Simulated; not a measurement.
SnO2:
```xyz
6
Lattice="3.1217 0.0000 0.0000 0.0000 7.2878 0.0000 0.0000 0.0000 32.0000" Properties=species:S:1:pos:R:3 pbc="T T F"
Sn     0.0000     0.0000    16.0000
Sn     1.5609     3.6439    16.0000
O      1.5609     0.0000    17.3214
O      1.5609     0.0000    14.6786
O      0.0000     2.3325    16.0000
O      0.0000     4.9553    16.0000
```
The layer is periodic in x and y and isolated along z.

Relaxed with PBE.

Q: All from plane-wave PAW PBE, unless another level is named. Give the electronic character.

A: metallic.

Q: What about the work function?

A: 6.18 eV.

Q: And the gap with spin–orbit coupling?

A: none.

Space group Pmmm. The layer was typed in or built on a layer type; whether it exists free-standing was not checked. The cell was relaxed with PBE under the symmetry of its start; whether a distortion lowers the energy is not shown. Spin–orbit coupling is left out wherever it is not named.

Potentials: the later of the program's two PAW sets.
